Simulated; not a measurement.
Relaxed PbS (rock salt):

```yaml
crystal:
  lattice:
    - [0.00000, 6.00905, 6.00905]
    - [3.00453, 3.00453, 6.00905]
    - [3.00453, 3.00453, 0.00000]
  atoms:
    - { symbol: Pb, position: [0.00000, 0.00000, 0.00000] }
    - { symbol: Pb, position: [0.50000, 0.00000, 0.00000] }
    - { symbol: S, position: [0.00000, 0.50000, 0.50000] }
    - { symbol: S, position: [0.50000, 0.50000, 0.50000] }
```

A phonon eigenvector at X = (0.5, 0.5, 0.0) is frozen into this cell: atom i moves by Q times the vector below, so Q is the largest atomic displacement, in Å. The cell is held. It is one choice among 2 degenerate patterns. (q is in reciprocal vectors of the primitive cell; the cell shown is doubled to hold the pattern.)

```csv
atom,x,y,z
Pb1,0.000,-0.013,0.000
Pb2,0.000,0.013,0.000
S3,0.000,1.000,0.000
S4,0.000,-1.000,0.000
```

Method: PBE (plane waves to 420 eV, PAW, scalar-relativistic). k mesh 10×10×10 (Γ-centred), Fermi-Dirac smearing 0.05 eV. Energies are smeared free energies. PbS was relaxed with its symmetry unable to fall. Spin-orbit coupling is left out, though Pb is heavy. The relaxation of PbS began in Pnma and ended in this group. ΔE is measured from the undisplaced structure.

```
Q (Å)    ΔE (meV/cell)
-------  -------------
-0.2800       withheld
-0.2333           56.5
-0.1867           33.7
-0.1400           17.9
-0.0933            7.6
-0.0467            1.8
0.0000             0.0
0.0467             1.8
0.0933             7.6
0.1400            17.9
0.1867            33.7
0.2333            56.5
0.2800        withheld
```

Question: Fit an even polynomial form (powers 2, 4) to the given rows and predict ΔE at Q = 0.2800.

Answer: Least squares on the 11 given rows: ΔE = (841.3)·Q² + (3614)·Q⁴, in meV/cell with Q in Å; root-mean-square residual 0.03 meV/cell. At 0.2800 the fit gives 88.2 meV/cell; the calculation gives 88.4 meV/cell, so the extrapolation is off by -0.2 (-0.2 %). The quadratic term alone would give 66.0 meV/cell.

(For displaced atoms, the force is minus the slope of the energy, and its curvature is a force constant, which sets phonon frequencies.)
